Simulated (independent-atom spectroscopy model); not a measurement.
## X-ray reflectivity of InSb / GaP / Ag / Si

Calculated: specular X-ray reflectivity by Parratt recursion with Névot-Croce roughness and Henke factors; no beam divergence or background; θ is the grazing angle of incidence, not 2θ. Photon energy 17479.3 eV; layers from the top.

```tsv
layer	density (g/cm³)	thickness (nm)	roughness of its top (nm)
InSb	5.62	31.7	0.55
GaP	3.77	1.91	0.24
Ag	8.96	5.28	0.42
Si	2.33	substrate	0.31
```

```
θ (°)  log₁₀ R
 0.06    -0.01
 0.07    -0.01
 0.08    -0.02
 0.09    -0.02
  0.1    -0.02
 0.11    -0.03
 0.12    -0.04
 0.13    -0.05
 0.14    -0.09
 0.15    -0.52
 0.16    -0.41
 0.17    -0.67
 0.18    -1.46
 0.19    -0.66
  0.2    -0.78
 0.21    -1.56
 0.22    -1.26
 0.23    -0.93
 0.24    -1.05
 0.25    -1.58
 0.26    -1.76
 0.27    -1.33
 0.28    -1.28
 0.29    -1.55
  0.3    -2.16
 0.31    -2.03
 0.32    -1.70
 0.33    -1.71
 0.34    -2.05
 0.35    -2.86
 0.36    -2.66
 0.37    -2.25
 0.38    -2.27
 0.39    -2.63
  0.4    -3.70
 0.41    -3.53
 0.42    -3.04
 0.43    -3.13
 0.44    -3.40
 0.45    -3.21
 0.46    -3.02
 0.47    -3.15
 0.48    -3.92
 0.49    -3.83
  0.5    -3.01
 0.51    -2.78
 0.52    -2.85
 0.53    -3.20
 0.54    -3.51
 0.55    -3.08
 0.56    -2.81
 0.57    -2.80
 0.58    -3.03
 0.59    -3.40
  0.6    -3.32
 0.61    -3.04
 0.62    -2.96
 0.63    -3.11
 0.64    -3.48
 0.65    -3.75
```

The reflectivity stays below one half from 0.15° on. Away from its ends the grid shows 11 minima deeper than 0.02 in log₁₀ R, and log₁₀ R is -3.8 at 0.65°.
